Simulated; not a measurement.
# RaSe in the WC-type structure

The computed numbers are results of PBEsol, scalar-relativistic (no spin polarisation) in a plane-wave PAW code at 600 eV, 6×6×6 k-mesh; PAW files: the program's generated set soft_2.

```xyz
2
Lattice="4.5707 0.0000 0.0000 -2.2854 3.9584 0.0000 0.0000 0.0000 4.1782" Properties=species:S:1:pos:R:3 pbc="T T T"
Ra    0.0000    0.0000    0.0000
Se    2.2854    1.3195    2.0891
```

This is a trial structure: the heavier alkaline earths' oxides and chalcogenides take the rock-salt structure.

Masses typed (u): Ra 226.0.

**Question.** What is the high-frequency dielectric tensor ε∞ (density-functional perturbation theory, local fields included)?

**Answer.** 
```
5.11 0.00 0.00
0.00 5.11 0.00
0.00 0.00 6.24
```

**Question.** What is the static dielectric tensor, the lattice's part included?

**Answer.** 
```
10.40  0.00  0.00
 0.00 10.40  0.00
 0.00  0.00 16.74
```

**Question.** Give the Born effective charges (a third of the trace, site by site).

**Answer.** Ra 2.53; Se -2.53 e.

**Question.** Where do the optical modes lie for q → 0 along (0.00, 0.00, 1.00), with the long-range field?

**Answer.** 105 (×2), 161 cm⁻¹.

The principal values of ε∞, 5.11, 6.24, give refractive indices of 2.26, 2.50 below the gap, so the crystal is birefringent.

The mean Born charge of Ra is 2.53 against a formal +2. It exceeds the formal charge because moving the ion changes its mixing with the anions' p states, and electrons flow along the bond.

Semilocal functionals make the gap too small and so ε∞ somewhat too large. Spin–orbit coupling, which matters for such heavy elements, is left out. The program warned that the mesh may be too coarse for the response to a field.

The PBEsol phonon run behind this took 73 s on 4 threads of Arm Neoverse V1, with a peak memory of 1.3 GiB. Command: `dft run input.yaml --threads 4 --pin off --max-ram 8192MiB --backend cpu --events-out ev --progress --plain --runs-dir out`. The host was shared with other jobs. The program was a development build.
